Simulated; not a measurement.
The calculation used DFT PBE, scalar-relativistic, plane waves, PAW. No spin polarisation.

A search for TaSi4W relaxed 23 candidates briefly (structure types from databases with the species swapped, cells proposed by chemical analogy and random cells on Wyckoff sites, of up to 12 atoms) and refined the best few, then tested the leader with random kicks and phonons.

The zero of energy is the elements' standard structures at the same level; no fitted shifts are applied.

Problem. What did the search find?

Solution. Space group P4/nmm (No. 129), tetragonal, a = 3.252 Å, c = 16.098 Å. Around Ta lie 10 Si at 2.68–2.72 Å and 4 Ta at 3.25 Å; around Si on its first site lie 5 Si at 2.65–2.76 Å, 5 Ta at 2.69–2.72 Å and 4 Si at 3.25 Å; Si on its second site has 5 Si at 2.66–2.76 Å, 1 W at 2.66 Å, 4 Ta at 2.68 Å and 4 Si at 3.25 Å; around Si on its third site lie 5 Si at 2.62–2.66 Å, 4 W at 2.65 Å, 1 Ta at 2.71 Å and 4 Si at 3.25 Å; W is surrounded by 10 Si at 2.63–2.66 Å and 4 W at 3.25 Å; 1 more site not described. It came from a cell proposed by chemical analogy (P4/nmm). The next of the refined candidates, in P4/mmm (No. 123), is level with it within the noise. Its energy over the elements is −0.38 eV/atom, and it has no gap on the mesh. Its phonons show no imaginary mode on the q points computed. With its atoms moved at random it came back.

```yaml
crystal:
  lattice:
    - [3.25188, 0.00000, 0.00000]
    - [0.00000, 3.25188, 0.00000]
    - [0.00000, 0.00000, 16.09810]
  atoms:
    - { symbol: Ta, position: [0.00000, 0.50000, 0.87216] }
    - { symbol: Ta, position: [0.50000, 0.00000, 0.12784] }
    - { symbol: Si, position: [0.50000, 0.00000, 0.95885] }
    - { symbol: Si, position: [0.50000, 0.00000, 0.78714] }
    - { symbol: Si, position: [0.00000, 0.50000, 0.04115] }
    - { symbol: Si, position: [0.00000, 0.50000, 0.21286] }
    - { symbol: Si, position: [0.00000, 0.50000, 0.70408] }
    - { symbol: Si, position: [0.00000, 0.50000, 0.54136] }
    - { symbol: Si, position: [0.50000, 0.00000, 0.29591] }
    - { symbol: Si, position: [0.50000, 0.00000, 0.45864] }
    - { symbol: W, position: [0.50000, 0.00000, 0.62186] }
    - { symbol: W, position: [0.00000, 0.50000, 0.37814] }
```

It is the lowest that this search found, not a proven ground state; larger cells weren't tried, and a mixture of other phases may lie lower. These runs have no spin–orbit coupling, which can matter for Ta and W. The runs of the search kept here took about 130 CPU minutes on Intel(R) Xeon(R) Processor @ 2.70GHz, a shared host. Some types were kept out of the candidates beforehand, so the set may lack a known form.
